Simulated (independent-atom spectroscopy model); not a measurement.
# X-ray reflectivity of In / Si / Al₂O₃ / Ir / InP

Model calculation of the specular X-ray reflectivity by Parratt recursion with Névot-Croce roughness and Henke factors; no beam divergence or background; θ is the grazing angle of incidence, not 2θ. Photon energy 8047.8 eV; layers from the top.

| layer | density (g/cm³) | thickness (nm) | roughness of its top (nm) |
| --- | --- | --- | --- |
| In | 6.78 | 11 | 0.7 |
| Si | 2.13 | 13.3 | 0.78 |
| Al₂O₃ | 3.49 | 32 | 0.15 |
| Ir | 19.29 | 28.3 | 0.21 |
| InP | 4.81 | substrate | 0.2 |

| θ (°) | log₁₀ R |
| --- | --- |
| 0.06 | -0.02 |
| 0.07 | -0.02 |
| 0.08 | -0.02 |
| 0.09 | -0.02 |
| 0.1 | -0.03 |
| 0.11 | -0.03 |
| 0.12 | -0.03 |
| 0.13 | -0.04 |
| 0.14 | -0.04 |
| 0.15 | -0.04 |
| 0.16 | -0.05 |
| 0.17 | -0.05 |
| 0.18 | -0.06 |
| 0.19 | -0.06 |
| 0.2 | -0.07 |
| 0.21 | -0.07 |
| 0.22 | -0.08 |
| 0.23 | -0.09 |
| 0.24 | -0.10 |
| 0.25 | -0.13 |
| 0.26 | -0.35 |
| 0.27 | -0.10 |
| 0.28 | -0.11 |
| 0.29 | -0.15 |
| 0.3 | -0.46 |
| 0.31 | -0.13 |
| 0.32 | -0.15 |
| 0.33 | -0.19 |
| 0.34 | -0.29 |
| 0.35 | -0.98 |
| 0.36 | -0.24 |
| 0.37 | -0.19 |
| 0.38 | -0.25 |
| 0.39 | -0.40 |
| 0.4 | -0.89 |
| 0.41 | -0.88 |
| 0.42 | -0.27 |
| 0.43 | -0.24 |
| 0.44 | -0.31 |
| 0.45 | -0.48 |
| 0.46 | -0.77 |
| 0.47 | -0.70 |
| 0.48 | -0.41 |
| 0.49 | -0.34 |
| 0.5 | -0.39 |
| 0.51 | -0.50 |
| 0.52 | -0.60 |
| 0.53 | -0.58 |
| 0.54 | -0.54 |
| 0.55 | -0.57 |
| 0.56 | -0.72 |
| 0.57 | -0.97 |
| 0.58 | -1.08 |
| 0.59 | -0.94 |
| 0.6 | -0.82 |
| 0.61 | -0.83 |
| 0.62 | -0.98 |
| 0.63 | -1.26 |
| 0.64 | -1.64 |
| 0.65 | -1.91 |

The reflectivity stays below one half from 0.44° on. Away from its ends the grid shows 7 minima deeper than 0.02 in log₁₀ R, and log₁₀ R is -1.9 at 0.65°.
